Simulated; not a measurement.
A relaxation computed with an electronic-structure code, from input to last step.

```yaml
crystal:
  lattice:
    - [3.4503368891, 0.0, 0.0]
    - [-1.7251684446, 2.9880793976, 0.0]
    - [0.0, 0.0, 7.9045556111]
  atoms:
    - { symbol: Al, position: [0.7198, 0.0, 0.6666666667] }
    - { symbol: Al, position: [0.0, 0.7198, 0.3333333333] }
    - { symbol: Al, position: [0.2802, 0.2802, 0.0] }
    - { symbol: Ir, position: [0.4889, 0.0, 0.1666666667] }
    - { symbol: Ir, position: [0.0, 0.4889, 0.8333333333] }
    - { symbol: Ir, position: [0.5111, 0.5111, 0.5] }
basis:
  ecutwfc: 420
kpoints:
  mp_grid: { grid: [6, 6, 2] }
hamiltonian:
  xc: pbe
scf:
  occupations: { method: gaussian, width: 0.1 }
  lower_state_search: "off"
output:
  forces: true
  stress: true
  eigenvalues: true
relax:
  adjacent_minimum: "off"
  f_tol: 0.04
  max_steps: 70
  cell: { stress_tol: 0.4 }
```

```bash
dft run input.yaml --threads 1 --pin off --max-ram 2560MiB --backend cpu --events-out ev --progress --plain --runs-dir out
```

Method: DFT PBE, scalar-relativistic, plane waves, PAW.

Of 16 frames 10 are shown, positions in Å and forces in eV/Å; the SCF threshold varies from step to step. Steps run on the plane waves of an earlier cell, with a Pulay correction in the pressure. The basis is chosen afresh for the last frame, the zero of the energies, and at times for earlier ones too; energy and pressure step there, also at an unchanged geometry. Here that happened at step 13 (-57 meV/atom, 5.7 GPa); the frames before carry an error of that size.

```xyz
6
Lattice="3.4503 0.0000 0.0000 -1.7252 2.9881 0.0000 0.0000 0.0000 7.9046" Properties=species:S:1:pos:R:3:forces:R:3 pbc="T T T" step=1 free_energy_over_end_meV_per_atom=2533.37 pressure_GPa=82.95
Al    2.4836    0.0000    5.2697   -0.7706    0.0000    0.0000
Al   -1.2418    2.1508    2.6349    0.3853   -0.6674    0.0000
Al    0.4834    0.8373    0.0000    0.3853    0.6674    0.0000
Ir    1.6869    0.0000    1.3174   11.9044    0.0000    0.0000
Ir   -0.8434    1.4609    6.5871   -5.9522   10.3095    0.0000
Ir    0.8817    1.5272    3.9523   -5.9522  -10.3095    0.0000
6
Lattice="3.7380 0.0000 0.0000 -1.8690 3.2372 0.0000 0.0000 0.0000 7.8793" Properties=species:S:1:pos:R:3:forces:R:3 pbc="T T T" step=3 free_energy_over_end_meV_per_atom=909.79 pressure_GPa=5.56
Al    2.6274    0.0000    5.2529   -0.2811    0.0000    0.0000
Al   -1.3137    2.2754    2.6264    0.1405   -0.2434    0.0000
Al    0.5553    0.9618    0.0000    0.1405    0.2434    0.0000
Ir    2.1945    0.0000    1.3132    1.8232    0.0000    0.0000
Ir   -1.0973    1.9005    6.5661   -0.9116    1.5789    0.0000
Ir    0.7717    1.3367    3.9396   -0.9116   -1.5789    0.0000
6
Lattice="3.8356 0.0000 0.0000 -1.9178 3.3217 0.0000 0.0000 0.0000 7.4911" Properties=species:S:1:pos:R:3:forces:R:3 pbc="T T T" step=4 free_energy_over_end_meV_per_atom=738.05 pressure_GPa=-1.71
Al    2.6629    0.0000    4.9940   -0.3207    0.0000    0.0000
Al   -1.3314    2.3061    2.4970    0.1604   -0.2777    0.0000
Al    0.5863    1.0156    0.0000    0.1604    0.2777    0.0000
Ir    2.3654    0.0000    1.2485    1.0273    0.0000    0.0000
Ir   -1.1827    2.0485    6.2426   -0.5137    0.8897    0.0000
Ir    0.7351    1.2732    3.7455   -0.5137   -0.8897    0.0000
6
Lattice="3.9676 0.0000 0.0000 -1.9838 3.4361 0.0000 0.0000 0.0000 6.7269" Properties=species:S:1:pos:R:3:forces:R:3 pbc="T T T" step=6 free_energy_over_end_meV_per_atom=449.69 pressure_GPa=-6.89
Al    2.6958    0.0000    4.4846   -0.3592    0.0000    0.0000
Al   -1.3479    2.3346    2.2423    0.1796   -0.3111    0.0000
Al    0.6359    1.1014    0.0000    0.1796    0.3111    0.0000
Ir    2.6018    0.0000    1.1212    0.2340    0.0000    0.0000
Ir   -1.3009    2.2532    5.6058   -0.1170    0.2026    0.0000
Ir    0.6829    1.1829    3.3635   -0.1170   -0.2026    0.0000
6
Lattice="4.0514 0.0000 0.0000 -2.0257 3.5086 0.0000 0.0000 0.0000 5.9567" Properties=species:S:1:pos:R:3:forces:R:3 pbc="T T T" step=8 free_energy_over_end_meV_per_atom=195.02 pressure_GPa=-2.07
Al    2.7091    0.0000    3.9711   -0.2031    0.0000    0.0000
Al   -1.3545    2.3461    1.9856    0.1015   -0.1759    0.0000
Al    0.6711    1.1624    0.0000    0.1015    0.1759    0.0000
Ir    2.7216    0.0000    0.9928   -0.3485    0.0000    0.0000
Ir   -1.3608    2.3570    4.9639    0.1742   -0.3018    0.0000
Ir    0.6649    1.1516    2.9783    0.1742    0.3018    0.0000
6
Lattice="4.1404 0.0000 0.0000 -2.0702 3.5857 0.0000 0.0000 0.0000 5.5614" Properties=species:S:1:pos:R:3:forces:R:3 pbc="T T T" step=9 free_energy_over_end_meV_per_atom=98.95 pressure_GPa=-2.69
Al    2.7643    0.0000    3.7076   -0.1934    0.0000    0.0000
Al   -1.3822    2.3940    1.8538    0.0967   -0.1675    0.0000
Al    0.6880    1.1917    0.0000    0.0967    0.1675    0.0000
Ir    2.7920    0.0000    0.9269   -0.5264    0.0000    0.0000
Ir   -1.3960    2.4180    4.6345    0.2632   -0.4558    0.0000
Ir    0.6742    1.1677    2.7807    0.2632    0.4558    0.0000
6
Lattice="4.1911 0.0000 0.0000 -2.0955 3.6296 0.0000 0.0000 0.0000 5.3057" Properties=species:S:1:pos:R:3:forces:R:3 pbc="T T T" step=11 free_energy_over_end_meV_per_atom=70.53 pressure_GPa=-0.63
Al    2.7940    0.0000    3.5371    0.0023    0.0000    0.0000
Al   -1.3970    2.4197    1.7686   -0.0012    0.0020    0.0000
Al    0.6985    1.2099    0.0000   -0.0012   -0.0020    0.0000
Ir    2.7936    0.0000    0.8843    0.0080    0.0000    0.0000
Ir   -1.3968    2.4193    4.4214   -0.0040    0.0070    0.0000
Ir    0.6988    1.2103    2.6528   -0.0040   -0.0070    0.0000
6
Lattice="4.1847 0.0000 0.0000 -2.0924 3.6241 0.0000 0.0000 0.0000 5.3096" Properties=species:S:1:pos:R:3:forces:R:3 pbc="T T T" step=13 free_energy_over_end_meV_per_atom=13.48 pressure_GPa=5.88
Al    2.7899    0.0000    3.5397   -0.0012    0.0000    0.0000
Al   -1.3950    2.4161    1.7699    0.0006   -0.0010    0.0000
Al    0.6974    1.2079    0.0000    0.0006    0.0010    0.0000
Ir    2.7898    0.0000    0.8849   -0.0001    0.0000    0.0000
Ir   -1.3949    2.4160    4.4246    0.0000   -0.0001    0.0000
Ir    0.6975    1.2080    2.6548    0.0000    0.0001    0.0000
6
Lattice="4.2525 0.0000 0.0000 -2.1263 3.6828 0.0000 0.0000 0.0000 5.2463" Properties=species:S:1:pos:R:3:forces:R:3 pbc="T T T" step=14 free_energy_over_end_meV_per_atom=0.38 pressure_GPa=0.69
Al    2.8350    0.0000    3.4975   -0.0001    0.0000    0.0000
Al   -1.4175    2.4552    1.7488    0.0000   -0.0001    0.0000
Al    0.7088    1.2276    0.0000    0.0000    0.0001    0.0000
Ir    2.8351    0.0000    0.8744   -0.0008    0.0000    0.0000
Ir   -1.4175    2.4552    4.3719    0.0004   -0.0007    0.0000
Ir    0.7087    1.2275    2.6231    0.0004    0.0007    0.0000
6
Lattice="4.2633 0.0000 0.0000 -2.1317 3.6921 0.0000 0.0000 0.0000 5.2354" Properties=species:S:1:pos:R:3:forces:R:3 pbc="T T T" step=16 free_energy_over_end_meV_per_atom=0.00 pressure_GPa=-0.01
Al    2.8422    0.0000    3.4903    0.0001    0.0000    0.0000
Al   -1.4211    2.4614    1.7451   -0.0001    0.0001    0.0000
Al    0.7106    1.2308    0.0000   -0.0001   -0.0001    0.0000
Ir    2.8423    0.0000    0.8726   -0.0011    0.0000    0.0000
Ir   -1.4211    2.4615    4.3628    0.0006   -0.0010    0.0000
Ir    0.7105    1.2306    2.6177    0.0006    0.0010    0.0000
```

The start puts this composition into another compound's structure type, which needn't suit it. At the end the space group is Pm-3m (tolerance 0.05 Å).

Time: 66 s on 1 thread of Arm Neoverse V1, with other jobs on the host, peak memory 0.32 GiB.

The k mesh is coarse. Spin–orbit coupling is left out, which can shift energies with elements as heavy as these.